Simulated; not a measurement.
**Two states of FeAs**

```
Fe As
1.0
     5.26656    2.63328    2.63328
     2.63328    5.26656    2.63328
     2.63328    2.63328    5.26656
Fe As
2 2
Cartesian
  0.0000 0.0000 0.0000
  5.2666 5.2666 5.2666
  2.6333 2.6333 2.6333
  7.8998 7.8998 7.8998
```

Single point with LDA, with U_eff = 2.21 eV on Fe d (all-electron-ortho-atomic projectors). Cutoff 420 eV, PAW datasets, 6×6×6 Γ-centred k mesh, fermi-dirac filling (width 0.1 eV).

State A: Fe1 up, Fe2 up (collinear spin). State B: Fe1 up, Fe2 down (collinear spin).

**Question.** Compare the two self-consistent states.

**Answer.** State A is lower by 26.6 meV an atom at zero smearing; in free energy at this smearing B lies +18.7 meV an atom from A.

```
state  free energy (meV/atom)  largest moment in a small sphere (μB)  net moment (μB/cell)  gap on mesh (eV)  pressure (GPa)  largest force (eV/Å)
    A                     0.0                                   3.06                  6.08             metal           -12.6                  0.04
    B                    18.7                                   3.23                  0.00             metal           -10.6                  0.00
```

Origin: a known structure type with other elements, at an estimated volume, so it need not be a known compound. Caveats: the state breaks the symmetry of the cell; the k mesh is coarse if the cell is a metal; atoms or cell far from equilibrium.

Of two timed runs behind this (inputs of 4 atoms), the shorter took 57 s of wall time and the longer 4.7 min, on one thread (processor not recorded). The program was a development build.
